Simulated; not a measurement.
A distorted cell of hypothetical SiO2 (space group P4_2/nmc):

```yaml
crystal:
  lattice:
    - [2.72944, 0.00000, 0.00000]
    - [0.00000, 2.72944, 0.00000]
    - [0.00000, 0.00000, 8.82317]
  atoms:
    - { symbol: Si, position: [0.00000, 0.00000, 0.00000] }
    - { symbol: Si, position: [0.50000, 0.50000, 0.50000] }
    - { symbol: O, position: [0.00000, 0.50000, 0.09925] }
    - { symbol: O, position: [0.00000, 0.50000, 0.59925] }
    - { symbol: O, position: [0.50000, 0.00000, 0.40075] }
    - { symbol: O, position: [0.50000, 0.00000, 0.90075] }
```

Level of theory: PBEsol (plane waves to 420 eV, PAW, scalar-relativistic). k mesh 12×12×4 (Γ-centred), Fermi-Dirac smearing 0.05 eV. E stands for the smeared free energy. Stress and pressure are positive under compression. As the atoms are clamped, bonds stretch with the cell, which overstates energies and stresses. SiO2 was placed on the given prototype; in this space group it isn't among the measured cells at hand, so it is a hypothetical phase, unless it forms under other conditions; the measured ambient cells at hand have space group No. 92 or 136 or 152 or 180. SiO2 was relaxed with its symmetry unable to fall.

### Question
Give the stress tensor in GPa and the pressure.

### Answer
```
   16.0      0.0      0.0
    0.0     16.0      0.0
    0.0      0.0      5.5
```
The pressure, a third of the trace, is 12.5 GPa.

### Question
It is the relaxed cell deformed to V/V₀ = 0.960, (c/a)/(c/a)₀ = 1.060, c along z, fractional positions held. What is its energy relative to the relaxed cell?

### Answer
31.2 meV/atom.

(A scan under strain: stresses follow from slopes of the energy per volume, elastic moduli from its curvatures.)
